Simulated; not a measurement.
Here is the system:

GePd$_{2}$:
```yaml
crystal:
  lattice:
    - [6.79158, 0.00000, 0.00000]
    - [-3.39579, 5.88168, 0.00000]
    - [0.00000, 0.00000, 3.47238]
  atoms:
    - { symbol: Ge, position: [0.66667, 0.33333, 0.00000] }
    - { symbol: Ge, position: [0.33333, 0.66667, 0.00000] }
    - { symbol: Ge, position: [0.00000, 0.00000, 0.50000] }
    - { symbol: Pd, position: [0.60883, 0.00000, 0.50000] }
    - { symbol: Pd, position: [0.39117, 0.39117, 0.50000] }
    - { symbol: Pd, position: [0.00000, 0.60883, 0.50000] }
    - { symbol: Pd, position: [0.00000, 0.26965, 0.00000] }
    - { symbol: Pd, position: [0.26965, 0.00000, 0.00000] }
    - { symbol: Pd, position: [0.73035, 0.73035, 0.00000] }
```

This is the PBE-relaxed structure.

Q: All from PBE in a plane-wave PAW code, unless another level is named. Predict the electronic character.

A: metallic (no gap).

Q: Next, the density of states at the Fermi level?

A: 0.22 states/eV per atom (mean over ±0.08 eV).

Q: Give the formation energy from the elements (no fitted shifts).

A: -51 kJ/mol of atoms.

Space group P-62m. The workflow started from a Materials Project entry (that database holds measured and hypothetical structures alike); the Crystallography Open Database copy checked does not list it. Whether it is the stable phase at ambient conditions was not checked. The PBE relaxation kept the symmetry of its start; whether a distortion lowers the energy is not shown. The run is not spin-polarised. The references are the lowest solids computed at this level, not always the standard phases. Scalar-relativistic: spin–orbit coupling is off unless named, which matters more the heavier the elements.

Potentials: the later of the program's two PAW sets.
